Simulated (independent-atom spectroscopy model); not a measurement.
X-ray reflectivity of GaAs / InP

Simulated: specular X-ray reflectivity by Parratt recursion with Névot-Croce roughness and Henke factors; no beam divergence or background; θ is the grazing angle of incidence, not 2θ. Photon energy 8047.8 eV; layers from the top.

| layer | density (g/cm³) | thickness (nm) | roughness of its top (nm) |
| --- | --- | --- | --- |
| GaAs | 4.55 | 1.71 | 0.57 |
| InP | 4.81 | substrate | 0.57 |

(θ (°), log₁₀ R): (0.100, -0.02), (0.150, -0.03), (0.200, -0.05), (0.250, -0.09), (0.300, -0.34), (0.350, -1.00), (0.400, -1.40), (0.450, -1.71), (0.500, -1.96), (0.550, -2.19), (0.600, -2.39), (0.650, -2.57), (0.700, -2.75), (0.750, -2.91), (0.800, -3.07), (0.850, -3.21), (0.900, -3.36), (0.950, -3.50), (1.000, -3.63), (1.050, -3.76), (1.100, -3.89), (1.150, -4.01), (1.200, -4.14), (1.250, -4.25), (1.300, -4.37), (1.350, -4.48), (1.400, -4.59), (1.450, -4.70), (1.500, -4.80), (1.550, -4.91), (1.600, -5.01), (1.650, -5.10), (1.700, -5.20), (1.750, -5.29), (1.800, -5.39), (1.850, -5.48), (1.900, -5.57), (1.950, -5.66), (2.000, -5.74), (2.050, -5.83), (2.100, -5.92), (2.150, -6.01), (2.200, -6.10), (2.250, -6.19), (2.300, -6.29), (2.350, -6.38), (2.400, -6.47), (2.450, -6.57), (2.500, -6.67), (2.550, -6.77)

The reflectivity stays below one half from 0.3° on. Away from its ends the grid shows no minima deeper than 0.02 in log₁₀ R, and log₁₀ R is -6.8 at 2.55°.
